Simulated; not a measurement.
LaAsO$_{4}$:
```
CELL_PARAMETERS angstrom
      6.83864     0.00000     0.00000
      0.00000     7.29899     0.00000
     -5.00686     0.00000     6.87349
ATOMIC_POSITIONS crystal
  La 0.18829 0.65296 0.28398
  La 0.81171 0.34704 0.71602
  La 0.81171 0.15296 0.21602
  La 0.18829 0.84704 0.78398
  As 0.69235 0.66163 0.30398
  As 0.30765 0.33837 0.69602
  As 0.30765 0.16163 0.19602
  As 0.69235 0.83837 0.80398
  O  0.65379 0.60500 0.47984
  O  0.34621 0.39500 0.52016
  O  0.34621 0.10500 0.02016
  O  0.65379 0.89500 0.97984
  O  0.89381 0.84033 0.39105
  O  0.10619 0.15967 0.60895
  O  0.10619 0.34033 0.10895
  O  0.89381 0.65967 0.89105
  O  0.39971 0.78818 0.61864
  O  0.60029 0.21182 0.38136
  O  0.60029 0.28818 0.88136
  O  0.39971 0.71182 0.11864
  O  0.82659 0.00304 0.75427
  O  0.17341 0.99696 0.24573
  O  0.17341 0.50304 0.74573
  O  0.82659 0.49696 0.25427
```

Relaxed with PBE. Special points in fractions of this cell's reciprocal vectors: Γ (0.000, 0.000, 0.000); Z (0.000, 0.500, 0.000); D (0.000, 0.500, 0.500); B (0.000, 0.000, 0.500); A (-0.500, 0.000, 0.500); E (-0.500, 0.500, 0.500); C2 (-0.500, 0.500, 0.000); Y2 (-0.500, 0.000, 0.000).

Problem. List the band energies nearest the valence-band maximum at these points for plane-wave PAW PBE.

Solution. In eV from the valence-band maximum; about four levels below and three above (degenerate sets whole), none deeper than 8.9 eV; points with the same levels are listed once.

```csv
k,below,above
Γ,-0.38 -0.30 -0.17 -0.10,4.16 4.69 4.72
Z,-0.30 -0.30 -0.13 -0.13,4.68 4.68 4.73 4.73
D,-0.34 -0.34 -0.12 -0.12,4.70 4.70 4.75 4.75
B,-0.40 -0.40 -0.12 -0.12,4.62 4.62 4.79 4.79
A,-0.25 -0.25 -0.12 -0.12,4.63 4.63 4.72 4.72
E,-0.24 -0.24 -0.16 -0.16,4.65 4.65 4.77 4.77
C2,-0.27 -0.27 -0.17 -0.17,4.68 4.68 4.77 4.77
Y2,-0.36 -0.30 -0.30 0.00,4.55 4.71 4.72
```

Space group P2_1/c. The workflow started from a Materials Project entry (that database holds measured and hypothetical structures alike); the Crystallography Open Database copy checked does not list it. Its standing as an ambient phase is unchecked. The cell was relaxed with PBE under the symmetry of its start; whether a distortion lowers the energy is not shown. Spin–orbit coupling is left out wherever it is not named.

Potentials: the later of the program's two PAW sets.
